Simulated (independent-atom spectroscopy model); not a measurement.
## Electron backscattering and penetration of ZrTiFe₄

Material: ZrTiFe₄, density 7.26 g/cm³ (from a DFT-relaxed cell). Monte Carlo simulation with 6000 electron tracks, free-atom Dirac elastic cross sections and the Joy-Luo stopping power; no straggling, secondaries or channelling.

Beam tilt 70° from the normal.

```
beam (keV)  backscatter coefficient  mean exit energy / beam energy  depth holding 99 % of tracks (nm)  median deposition depth (nm)  radius holding 90 % of exits (nm)
         5                     0.58                            0.80                                110                            26                                 70
        15                     0.59                            0.81                                670                           170                                410
        50                     0.58                            0.82                               5300                          1400                               3100
```

Run: 1.9 s of CPU time on 1 thread of Intel(R) Xeon(R) Processor @ 2.60GHz (shared host), peak memory 0.87 GiB.
